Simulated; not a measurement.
Input:

Input:
```yaml
crystal:
  lattice:
    - [0.0, 3.3839409658, 3.3839409658]
    - [3.3839409658, 0.0, 3.3839409658]
    - [3.3839409658, 3.3839409658, 0.0]
  atoms:
    - { symbol: Mg, position: [0.0, 0.0, 0.0] }
    - { symbol: Mg, position: [0.25, 0.25, 0.25] }
kpoints:
  mp_grid: { grid: [11, 11, 11] }
  band_path:
    path:
      - [[0.0, 0.0, 0.0], [0.5, 0.0, 0.5], [0.625, 0.25, 0.625]]  # Γ-X-U
      - [[0.375, 0.375, 0.75], [0.0, 0.0, 0.0], [0.5, 0.5, 0.5], [0.5, 0.25, 0.75], [0.5, 0.0, 0.5]]  # K-Γ-L-W-X
    npoints: 18
basis: { xc_grid: 2 }
hamiltonian:
  xc: pbesol
  pseudopotentials: { paw: { folder: ./paw }, kind: paw }
scf:
  n_extra_bands: 8
  convergence: { dr2_threshold: 0.0000000001 }
  occupations: { method: gaussian, width: 0.1 }
checkpoint: { write: metal.run }
output:
  forces: true
  stress: true
  eigenvalues: true
  cutoff_correction: 700 eV
  dos:
    e_range: [-15.0, 12.0]
    de: 0.05
    nscf_kmesh: { grid: [16, 16, 16] }
    projected: { site_lists: { cell: [Mg] } }
```

Output (shortened):

```
Pseudopotential: Mg, paw, valence charge 10
Functional definition: PBEsol
Crystal: 2 atoms, lattice volume = 77.499 Å³
Basis set: ecut = 420 eV, 1459 PW (Γ), exchange–correlation on 64×64×64 points (8 copies of the dense FFT grid, shifted against one another)
Bands: 18, of which v1, the nominal top of the filled ones, is band 10 counted from 1 (9 counted from 0)
Symmetry: 48 space group operations
Space group: Fd-3m (ITA 227), of the structure as read, at distance tolerance 4.3e-5 Å
k-points: 56 of 1331
SCF iter   1: F=—  HF=-3822.466687 eV  |F-HF|=—  |Δ(HF+E_count)|=         —  Δρ=7.04e-3  dr2=6.81e-2  ethr=3.10e-3  ⟨swp⟩=5.6  Hψ=5134  notcnv=0  defer=24
preconditioner: auto → Kerker (q_TF=auto, 2.177 Å⁻¹)
SCF iter   2: F=—  HF=-3822.461540 eV  |F-HF|=—  |Δ(HF+E_count)|=   5.15e-3  Δρ=4.86e-3  dr2=3.48e-2  ethr=3.40e-4  ⟨swp⟩=1.1  Hψ=1461  notcnv=0  defer=35
SCF iter   3: F=—  HF=-3822.453338 eV  |F-HF|=—  |Δ(HF+E_count)|=   8.20e-3  Δρ=1.22e-3  dr2=2.06e-3  ethr=1.74e-4  ⟨swp⟩=2.0  Hψ=1288  notcnv=0  defer=35
SCF iter   4: F=—  HF=-3822.453133 eV  |F-HF|=—  |Δ(HF+E_count)|=   2.05e-4  Δρ=6.46e-4  dr2=1.84e-4  ethr=1.03e-5  ⟨swp⟩=2.5  Hψ=1403  notcnv=0  defer=35
SCF iter   5: F=—  HF=-3822.453009 eV  |F-HF|=—  |Δ(HF+E_count)|=   1.25e-4  Δρ=2.07e-4  dr2=6.10e-5  ethr=9.18e-7  ⟨swp⟩=2.0  Hψ=1344  notcnv=0  defer=35
SCF iter   6: F=—  HF=-3822.453029 eV  |F-HF|=—  |Δ(HF+E_count)|=   2.05e-5  Δρ=7.38e-5  dr2=8.41e-6  ethr=3.05e-7  ⟨swp⟩=1.0  Hψ=870  notcnv=0  defer=35
SCF iter   7: F=—  HF=-3822.453031 eV  |F-HF|=—  |Δ(HF+E_count)|=   1.75e-6  Δρ=7.22e-6  dr2=5.32e-8  ethr=4.21e-8  ⟨swp⟩=2.1  Hψ=968  notcnv=0  defer=35
SCF iter   8: F=—  HF=-3822.453031 eV  |F-HF|=—  |Δ(HF+E_count)|=   2.22e-7  Δρ=1.12e-6  dr2=1.02e-9  ethr=2.66e-10  ⟨swp⟩=3.0  Hψ=1326  notcnv=0  defer=35
SCF iter   9: F=-3822.453031 eV  HF=-3822.453031 eV  |F-HF|=5.46e-12  |Δ(HF+E_count)|=   1.77e-9  Δρ=8.10e-8  dr2=3.39e-12  ethr=1.00e-12  ⟨swp⟩=9.9  Hψ=3873  notcnv=0
SCF 1 converged in 9 iterations: F = -3822.453031 eV  dr2 = 3.39e-12
NSCF: frozen V_eff on 110 k-points
NSCF: frozen V_eff on 145 k-points
SCF converged after 9 iterations
Free energy (F): -3822.453031 eV
Harris-Foulkes:  -3822.453031 eV  (|F-HF|=5.46e-12)
Internal energy: -3822.447615 eV  (E = F + TS)
E sigma→0 (E₀):  -3822.450323 eV
Entropy (-TS):   -0.005416 eV (-2.708 meV/atom)
Estimated correction to a cutoff of 700 eV: -0.000678 eV
Fermi energy:    1.948839 eV
--- Per-component energies (eV) ---
  E_band       = -789.772924
  E_kinetic    = 135.601811
  E_local      = -3983.835812  (includes V_loc(G=0)·N_el)
  E_nonlocal   = 394.097240
  E_hartree    = 1407.890835
  E_xc         = -48.717902
  E_vxc        = -63.128346  (∫ρ·V_xc dr)
  E_paw        = -581.482188  (= ΣΔE_a)
  E_vpaw       = -88.289160  (= ΣTr[D̂ρ^β])
  E_aug_tail   = -0.000304  (compensation charges beyond the density's cutoff)
  E_ewald      = -1146.119020
  E_core_change = 0.117725  (= ΣΔE_core)
  E_smearing   = -0.005416  (= −TS)
  E_closure    =  0.000000  (closes the sum)
  Σ components = -3822.453031   (vs F -3822.453031, Δ=0.00e0)
  [band-id]    e_kinetic+e_local+e_nonlocal+2·e_hartree+e_vxc+e_vpaw+e_augmentation_tail = -789.772901   (vs E_band -789.772924, Δ=2.32e-5)
--- Forces (eV/Å), atoms counted from 1 ---
  atom   1  Mg     0.00000000     0.00000000     0.00000000
  atom   2  Mg     0.00000000     0.00000000     0.00000000
  max |Σ_I F_I| component: 7.40e-17 eV/Å
--- Stress (GPa, compression-positive) ---
        0.001547       0.000000       0.000000
        0.000000       0.001547       0.000000
        0.000000       0.000000       0.001547
  P = ⅓ Tr σ = 0.0015 GPa (0.015 kbar)
--- Band table (eV; the first three rows and the last of 56) ---
  k-point 0: bands = ["-74.1013", "-74.0948", "-41.0553", "-41.0553", "-41.0553", "-41.0326", "-41.0326", "-41.0326", "-3.1116", "5.2275", "5.2275", "5.2275", "6.2727", "6.2727", "6.2727", "7.9692", "8.7948", "9.1768"]
  k-point 1: bands = ["-74.1012", "-74.0949", "-41.0555", "-41.0555", "-41.0552", "-41.0327", "-41.0324", "-41.0324", "-3.0345", "4.4312", "5.0589", "5.0589", "6.4380", "6.5069", "6.5069", "8.3598", "8.8351", "8.8351"]
  k-point 2: bands = ["-74.1009", "-74.0952", "-41.0559", "-41.0559", "-41.0549", "-41.0331", "-41.0320", "-41.0320", "-2.8051", "3.1939", "4.7825", "4.7825", "6.3179", "6.8417", "6.8417", "8.5147", "8.5147", "9.0656"]
  k-point 55: bands = ["-74.0983", "-74.0977", "-41.0595", "-41.0590", "-41.0455", "-41.0426", "-41.0290", "-41.0286", "-0.1558", "0.3246", "1.6127", "2.1999", "6.4714", "7.3200", "8.0199", "8.1641", "11.3556", "11.9854"]
```

Cost: around 28 core-seconds (rough) on shared cores.

The start of the workflow was typed in or built on a structure type; neither database checked (COD, Materials Project) lists it. It is not the phase usual at ambient conditions (space group No. 194). Symmetry was held in the PBEsol relaxation. At this level the phase is mechanically unstable.

Potentials: the earlier of the program's two PAW sets. The files were generated under PBE; for other functionals the program regenerates the frozen cores, and for LDA and PBEsol the local potential too.

The program is a plane-wave DFT code.
